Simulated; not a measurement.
**Two-dimensional strain map in GeSe**

All numbers below come from DFT r2SCAN, scalar-relativistic, plane waves, PAW. Cutoff 500 eV, Γ-centred 14×14×14 k-points, Gaussian smearing of 0.15 eV. No spin polarisation. Energies are free energies at this smearing, counted from the undisturbed cell; pressure is positive in compression.

The starting cell (as given, not relaxed at this level; it stands at 0.1 GPa; this rock-salt form isn't the usual structure):

```
CELL_PARAMETERS angstrom
0.00000 2.80845 2.80845
2.80845 0.00000 2.80845
2.80845 2.80845 0.00000
ATOMIC_POSITIONS crystal
Ge 0.00000 0.00000 0.00000
Se 0.50000 0.50000 0.50000
```

The cell is strained by p along both x and y and by q along z, fractional coordinates fixed. Points are written (p, q).

Energy above the undisturbed cell in meV/atom (a dash: not computed):

| p \ q | -0.050 | 0.000 | 0.050 |
| --- | --- | --- | --- |
| -0.050 | 116.4 | ? | 91.8 |
| 0.000 | 37.3 | 0.0 | 24.1 |
| 0.050 | ? | 51.5 | – |

Fill in the withheld energies.

(-0.050, 0.000): 75.5; (0.050, -0.050): 83.4.

Cost: 8 of the runs behind this (r2SCAN single point; inputs of 2 atoms) took 9.6 to 32 s of wall time each (median 24 s), on one thread (processor not recorded). Launch command: `dft run input.yaml --threads 1 --pin off --max-ram 1228MiB --backend cpu --events-out ev --progress --plain --runs-dir out`. The program was a development build.
